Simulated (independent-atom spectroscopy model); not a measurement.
# X-ray reflectivity of Ta / Si

Simulated: specular X-ray reflectivity by Parratt recursion with Névot-Croce roughness and Henke factors; no beam divergence or background; θ is the grazing angle of incidence, not 2θ. Photon energy 8047.8 eV; layers from the top.

| layer | density (g/cm³) | thickness (nm) | roughness of its top (nm) |
| --- | --- | --- | --- |
| Ta | 15.05 | 13.9 | 0.43 |
| Si | 2.33 | substrate | 0.62 |

| θ (°) | log₁₀ R |
| --- | --- |
| 0.1 | -0.02 |
| 0.15 | -0.02 |
| 0.2 | -0.03 |
| 0.25 | -0.04 |
| 0.3 | -0.06 |
| 0.35 | -0.08 |
| 0.4 | -0.11 |
| 0.45 | -0.17 |
| 0.5 | -0.35 |
| 0.55 | -0.98 |
| 0.6 | -1.50 |
| 0.65 | -1.16 |
| 0.7 | -1.29 |
| 0.75 | -1.81 |
| 0.8 | -2.66 |
| 0.85 | -2.14 |
| 0.9 | -1.91 |
| 0.95 | -2.00 |
| 1 | -2.37 |
| 1.05 | -3.10 |
| 1.1 | -3.06 |
| 1.15 | -2.64 |
| 1.2 | -2.55 |
| 1.25 | -2.71 |
| 1.3 | -3.11 |
| 1.35 | -3.74 |
| 1.4 | -3.52 |
| 1.45 | -3.19 |
| 1.5 | -3.13 |
| 1.55 | -3.29 |
| 1.6 | -3.66 |
| 1.65 | -4.15 |
| 1.7 | -4.01 |
| 1.75 | -3.74 |
| 1.8 | -3.68 |
| 1.85 | -3.80 |
| 1.9 | -4.11 |
| 1.95 | -4.51 |
| 2 | -4.49 |
| 2.05 | -4.27 |

The reflectivity stays below one half from 0.5° on. Away from its ends the grid shows 6 minima deeper than 0.02 in log₁₀ R, and log₁₀ R is -4.3 at 2.05°.
